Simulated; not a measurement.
# Is this MgCd2S3 stable against decomposition?

The calculation used DFT PBE, scalar-relativistic, plane waves, PAW. All cells share a 420 eV cutoff and Γ-centred k meshes spaced about 0.3 Å⁻¹ or finer (0.25 for metals, 2π included). No spin polarisation.

Energies over the elements count from the elements' standard structures at the same level, with no fitted energy shifts.

These are static total energies at zero pressure. The reference form of S is held partly by dispersion forces, which this level lacks.

The competitors are the elements and 16 reference phases of this chemical system (from databases or known types, among them Cd2S, CdS, CdS2, Mg15Cd, Mg2Cd, Mg3Cd, Mg5Cd, Mg7Cd), relaxed at the same level; other known phases may be missing.

The candidate was reached from: a cell proposed by chemical analogy.

```cif
data_structure
_symmetry_space_group_name_H-M 'Cmc2_1'
_symmetry_Int_Tables_number 36
_cell_length_a 12.4252
_cell_length_b 7.1722
_cell_length_c 6.7307
_cell_angle_alpha 90.000
_cell_angle_beta 90.000
_cell_angle_gamma 90.000
_cell_volume 599.81
loop_
_atom_site_label
_atom_site_type_symbol
_atom_site_symmetry_multiplicity
_atom_site_Wyckoff_symbol
_atom_site_fract_x
_atom_site_fract_y
_atom_site_fract_z
_atom_site_occupancy
Mg1 Mg 4 a 0.00000 0.83554 0.50048 1
Cd1 Cd 8 b 0.83484 0.33120 0.50123 1
S1 S 8 b 0.83817 0.32899 0.11933 1
S2 S 4 a 0.00000 0.84402 0.13340 1
```

Question: Where does it stand against these competitors?

Answer: Too close to call. Its formation energy is -0.918 eV/atom. The lowest competing mixture at this composition is this:

```json
{"phase": "CdS", "space group": "P6_3mc (No. 186)", "source": "COD", "share of atoms": "0.6667", "ΔE_f (eV/atom)": "-0.660"}
{"phase": "MgS", "space group": "Fm-3m (No. 225)", "source": "textbook type", "share of atoms": "0.3333", "ΔE_f (eV/atom)": "-1.444"}
```

The mixture lies at -0.921 eV/atom, and the candidate lies level with it within the noise. The candidate matches no cell in the subsets of the Crystallography Open Database and the Materials Project at hand.
